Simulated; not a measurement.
The relaxed structure here is a generated cell of Ti2Si: the first start was made by a random draw of sites in a space group, and the end was not matched to a known phase here, so it may be hypothetical.

A relaxed structure of Ti₂Si. Space group R-3m (No. 166). These are r2SCAN (plane waves to 500 eV, PAW, scalar-relativistic) values and carry that method's errors.

```cif
data_Si3Ti6
_chemical_formula_sum 'Si3 Ti6'
_space_group_name_H-M_alt 'R-3m :H'
_space_group_IT_number 166
_space_group_name_Hall '-R 3 2"'
_cell_length_a 4.57752
_cell_length_b 4.57752
_cell_length_c 8.04797
_cell_angle_alpha 90.000
_cell_angle_beta 90.000
_cell_angle_gamma 120.000
loop_
_atom_site_label
_atom_site_type_symbol
_atom_site_symmetry_multiplicity
_atom_site_Wyckoff_symbol
_atom_site_fract_x
_atom_site_fract_y
_atom_site_fract_z
_atom_site_occupancy
Si1 Si 3 b 0.00000 0.00000 0.50000 1
Ti1 Ti 6 c 0.00000 0.00000 0.19184 1
```
(The calculation used a cell of 3 atoms; values per cell refer to that cell.)

```json
{
  "volume_per_atom": "16.23 Å³",
  "density": "4.22 g/cm³",
  "band_gap": "zero (metallic)",
  "Density of states at the Fermi level": "about 1.4 states/eV/atom (0.05 eV Fermi–Dirac broadening, 13×13×13 k-mesh)",
  "shortest_distances": "Si–Ti 2.48 Å; Ti–Ti 2.67 Å",
  "k-mesh": "13×13×13"
}
```

Band energies at high-symmetry points (eV from the Fermi level; labels of this space group; no spin-orbit coupling), from −5 eV up to 1.1 eV:

```json
[
 {"point": "Γ", "energies": "-3.03 -3.03 -0.31 -0.06 0.58 0.58"},
 {"point": "T", "energies": "-3.59 -3.18 -3.18 -0.14 -0.14 0.36"},
 {"point": "H2", "energies": "-3.64 -3.60 -2.79 -1.01 -0.26 0.10"},
 {"point": "H0", "energies": "-3.64 -3.60 -2.79 -1.01 -0.26 0.10"},
 {"point": "L", "energies": "-1.73 -1.70 -1.44 -0.45"},
 {"point": "S0", "energies": "-4.46 -3.14 -1.41 -1.35 -0.69 -0.08"},
 {"point": "S2", "energies": "-4.46 -3.14 -1.41 -1.35 -0.69 -0.08"},
 {"point": "F", "energies": "-4.67 -2.71 -1.80 -1.48 -0.68 0.06"}
]
```

The run was not spin-polarised, so magnetic states were not tried.

The run could not lose the symmetry of its start: the end is stationary, and may be a saddle point rather than a minimum.
